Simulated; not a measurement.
Unnamed-code input:

Unnamed-code input:
```yaml
crystal:
  lattice:
    - [-2.0437548383, 2.0437548383, 3.8085875638]
    - [2.0437548383, -2.0437548383, 3.8085875638]
    - [2.0437548383, 2.0437548383, -3.8085875638]
  atoms:
    - { symbol: Al, position: [0.75, 0.25, 0.5] }
    - { symbol: Al, position: [0.0, 0.0, 0.0] }
    - { symbol: B, position: [0.25, 0.75, 0.5] }
    - { symbol: B, position: [0.5, 0.5, 0.0] }
    - { symbol: N, position: [0.1818542016, 0.125, 0.5568542016] }
    - { symbol: N, position: [0.875, 0.4318542016, 0.0568542016] }
    - { symbol: N, position: [0.5681457984, 0.625, 0.4431457984] }
    - { symbol: N, position: [0.375, 0.8181457984, 0.9431457984] }
kpoints:
  mp_grid: { grid: [10, 10, 10] }
  band_path:
    path:
      - [[0.0, 0.0, 0.0], [0.0, 0.0, 0.5], [0.25, 0.25, 0.25], [0.0, 0.5, 0.0], [0.0, 0.0, 0.0], [0.5, 0.5, -0.5], [0.3219895925, 0.6780104075, -0.3219895925]]  # Γ-X-P-N-Γ-M-S
      - [[-0.3219895925, 0.3219895925, 0.3219895925], [0.0, 0.0, 0.0]]  # S_0-Γ
      - [[0.0, 0.0, 0.5], [-0.1439791849, 0.1439791849, 0.5]]  # X-R
      - [[0.5, 0.5, -0.1439791849], [0.5, 0.5, -0.5]]  # G-M
      - [VBM, CBM]
    npoints: 12
basis: { xc_grid: 2 }
hamiltonian:
  xc: pbesol
  pseudopotentials: { paw: { folder: ./paw }, kind: paw }
scf:
  n_extra_bands: 16
  convergence: { dr2_threshold: 0.0000000001 }
  occupations: { method: fixed }
checkpoint: { write: static.run }
output:
  forces: true
  stress: true
  eigenvalues: true
  cutoff_correction: 700 eV
  dos:
    e_range: [-15.0, 12.0]
    de: 0.05
    nscf_kmesh: { grid: [14, 14, 14] }
    projected: { site_lists: { cell: [Al, B, N] } }
```

Output (shortened):

```
Pseudopotentials: kind: paw
Pseudopotential: Al, paw, valence charge 3
Pseudopotential: B, paw, valence charge 3
Pseudopotential: N, paw, valence charge 5
Functional definition: PBEsol
Crystal: 8 atoms, lattice volume = 63.633 Å³
Basis set: ecut = 420 eV, 1233 PW (Γ), exchange–correlation on 64×64×64 points (8 copies of the dense FFT grid, shifted against one another)
Bands: 32, of which v1, the nominal top of the filled ones, is band 16 counted from 1 (15 counted from 0)
Symmetry: 8 space group operations
Space group: I-42d (ITA 122), of the structure as read, at distance tolerance 4.0e-5 Å
k-points: 102 of 1000 (time reversal used)
PAW frozen core: Al, regenerated for the run's functional, and the local potential with it
PAW frozen core: B, regenerated for the run's functional, and the local potential with it
PAW frozen core: N, regenerated for the run's functional, and the local potential with it
Initial density: superposition of atomic densities (chi_scale 0.1, normalization cell, long waves kept (reshape's long-wave potential 0.00 eV rms))
Initial wavefunctions: pseudopotential atomic-orbital guess
Eigensolver: davidson
Functional: x = pbesol(κ = 0.804, μ = 0.12345679012345678), c = pbesol(β = 0.046)
SCF iter   1: F=—  HF=-2881.538386 eV  |F-HF|=—  |Δ(HF+E_count)|=         —  Δρ=1.32e-1  dr2=1.16e1  ethr=3.10e-3  ⟨swp⟩=5.3  Hψ=12448  notcnv=0  defer=1329
all-band conjugate gradients solve this SCF's bands
preconditioner: auto → none
SCF iter   2: F=—  HF=-2878.200913 eV  |F-HF|=—  |Δ(HF+E_count)|=    3.34e0  Δρ=6.43e-2  dr2=1.41e0  ethr=3.10e-3  ⟨swp⟩=2.9  Hψ=6368  notcnv=0  defer=1385
SCF iter   3: F=—  HF=-2877.813083 eV  |F-HF|=—  |Δ(HF+E_count)|=   3.88e-1  Δρ=2.25e-2  dr2=1.63e-1  ethr=3.10e-3  ⟨swp⟩=2.4  Hψ=4849  notcnv=0  defer=1397
SCF iter   4: F=—  HF=-2877.779681 eV  |F-HF|=—  |Δ(HF+E_count)|=   3.34e-2  Δρ=3.05e-3  dr2=3.16e-3  ethr=5.10e-4  ⟨swp⟩=2.0  Hψ=2948  notcnv=0  defer=1423
SCF iter   5: F=—  HF=-2877.779472 eV  |F-HF|=—  |Δ(HF+E_count)|=   2.09e-4  Δρ=3.45e-4  dr2=6.43e-5  ethr=9.87e-6  ⟨swp⟩=2.4  Hψ=3606  notcnv=0  defer=1426
SCF iter   6: F=—  HF=-2877.779463 eV  |F-HF|=—  |Δ(HF+E_count)|=   9.09e-6  Δρ=1.16e-4  dr2=2.45e-6  ethr=2.01e-7  ⟨swp⟩=2.0  Hψ=3465  notcnv=0  defer=1148
SCF iter   7: F=—  HF=-2877.779464 eV  |F-HF|=—  |Δ(HF+E_count)|=   8.57e-7  Δρ=1.15e-5  dr2=4.37e-8  ethr=7.65e-9  ⟨swp⟩=2.6  Hψ=4606  notcnv=0  defer=1144
SCF iter   8: F=—  HF=-2877.779464 eV  |F-HF|=—  |Δ(HF+E_count)|=  2.77e-11  Δρ=1.27e-6  dr2=3.31e-10  ethr=1.37e-10  ⟨swp⟩=2.1  Hψ=3685  notcnv=0  defer=1144
SCF iter   9: F=-2877.779464 eV  HF=-2877.779464 eV  |F-HF|=4.55e-12  |Δ(HF+E_count)|=  1.83e-10  Δρ=1.15e-7  dr2=2.94e-12  ethr=1.00e-12  ⟨swp⟩=10.3  Hψ=20442  notcnv=0
SCF 1 converged in 9 iterations: F = -2877.779464 eV  dr2 = 2.94e-12
NSCF: frozen V_eff on 30 k-points
NSCF: frozen V_eff on 30 k-points
NSCF: frozen V_eff on 30 k-points
NSCF: frozen V_eff on 12 k-points
NSCF: frozen V_eff on 4 k-points
NSCF: frozen V_eff on 3 k-points
NSCF: frozen V_eff on 3 k-points
NSCF: frozen V_eff on 3 k-points
NSCF: frozen V_eff on 3 k-points
NSCF: frozen V_eff on 125 k-points
NSCF: frozen V_eff on 244 k-points
SCF converged after 9 iterations
Free energy (F): -2877.779464 eV
Harris-Foulkes:  -2877.779464 eV  (|F-HF|=4.55e-12)
Internal energy: -2877.779464 eV  (E = F + TS)
E sigma→0 (E₀):  -2877.779464 eV
Estimated correction to a cutoff of 700 eV: -0.014316 eV
Fermi energy:    9.036420 eV
--- Per-component energies (eV) ---
  E_band       = 83.069701
  E_kinetic    = 674.376843
  E_local      = -786.556812  (includes V_loc(G=0)·N_el)
  E_nonlocal   = 175.472360
  E_hartree    = 278.276931
  E_xc         = -380.329911
  E_vxc        = -441.759148  (∫ρ·V_xc dr)
  E_paw        = -1558.203191  (= ΣΔE_a)
  E_vpaw       = -95.021064  (= ΣTr[D̂ρ^β])
  E_aug_tail   = 0.003678  (compensation charges beyond the density's cutoff)
  E_ewald      = -1280.999458
  E_core_change = 0.180095  (= ΣΔE_core)
  E_smearing   =  0.000000  (= −TS)
  E_closure    =  0.000000  (closes the sum)
  Σ components = -2877.779464   (vs F -2877.779464, Δ=0.00e0)
  [band-id]    e_kinetic+e_local+e_nonlocal+2·e_hartree+e_vxc+e_vpaw+e_augmentation_tail = 83.069719   (vs E_band 83.069701, Δ=1.86e-5)
--- Forces (eV/Å), atoms counted from 1 ---
  atom   1  Al     0.00000000     0.00000000     0.00000000
  atom   2  Al     0.00000000     0.00000000     0.00000000
  atom   3  B      0.00000000     0.00000000     0.00000000
  atom   4  B      0.00000000     0.00000000     0.00000000
  atom   5  N      0.00000000     0.00055141     0.00000000
  atom   6  N      0.00055141     0.00000000     0.00000000
  atom   7  N      0.00000000    -0.00055141     0.00000000
  atom   8  N     -0.00055141     0.00000000     0.00000000
  max |Σ_I F_I| component: 4.68e-17 eV/Å
--- Stress (GPa, compression-positive) ---
        0.011812       0.000000       0.000000
        0.000000       0.011812       0.000000
        0.000000       0.000000      -0.003129
  P = ⅓ Tr σ = 0.0068 GPa (0.068 kbar)
  The stress holds the Pulay correction. Without it, at fixed plane waves, as pw.x and ABINIT print it: P = -0.4105 GPa
  The stress includes an estimate of the error left by incomplete SCF convergence (largest component  0.0000 GPa; it does not cover the PAW one-centre terms).
--- Band table (eV; the first three rows and the last of 102) ---
  k-point 0: bands = ["-8.5506", "-4.2170", "-4.2170", "-4.2170", "0.9511", "3.3858", "3.4632", "3.4632", "3.5788", "4.0626", "4.5327", "6.4362", "6.4362", "8.9419", "8.9419", "9.0364", "11.7277", "14.6873", "16.5573", "16.5573", "16.9865", "18.3240", "18.7138", "18.7138", "21.5787", "22.0569", "22.4395", "23.6490", "23.6490", "24.0620", "24.3738", "25.7416"]
  k-point 1: bands = ["-8.4324", "-4.4010", "-4.3298", "-4.1777", "1.0005", "2.5522", "3.1689", "3.7351", "4.1374", "4.4535", "4.8689", "6.3162", "6.5884", "8.4097", "8.8338", "8.9050", "12.1834", "14.9919", "16.3655", "16.6243", "17.7212", "18.2639", "18.6932", "19.0869", "21.4719", "21.5226", "22.3566", "23.5123", "23.5995", "23.7836", "24.5839", "25.4864"]
  k-point 2: bands = ["-8.0860", "-4.7300", "-4.5968", "-4.2470", "1.0140", "1.7610", "3.0658", "3.6966", "4.4159", "5.3599", "5.5411", "6.6619", "6.8237", "7.4329", "8.2970", "8.7801", "13.1595", "15.5480", "16.4039", "16.8358", "18.1429", "18.5499", "19.0575", "19.8600", "20.7386", "21.0952", "21.9996", "22.8609", "23.0817", "23.4432", "24.8228", "24.8303"]
  k-point 101: bands = ["-6.9029", "-6.9029", "-4.4181", "-4.4181", "1.8486", "1.8486", "5.0055", "5.0055", "5.0513", "5.0513", "6.1698", "6.1698", "6.6476", "6.6476", "7.9642", "7.9642", "12.8953", "12.8953", "15.3233", "15.3233", "17.2636", "17.2636", "19.6175", "19.6175", "21.8560", "21.8560", "22.1856", "22.1856", "23.3563", "23.3563", "24.5492", "24.5492"]
  band table: 32 of 32 bands, residual norms ≤ 1.0e-3 eV
```

Cost: roughly 2.3 core-minutes on shared cores.

The start of the workflow was typed in or built on a structure type; neither database checked (COD, Materials Project) lists it. Its standing as an ambient phase is unchecked. The cell was relaxed with PBEsol under the symmetry of its start; of distortions, only those at the zone centre were tested.

Potentials: the earlier of the program's two PAW sets. The files were generated under PBE; for other functionals the program regenerates the frozen cores, and for LDA and PBEsol the local potential too.

The unnamed code is a plane-wave DFT program.
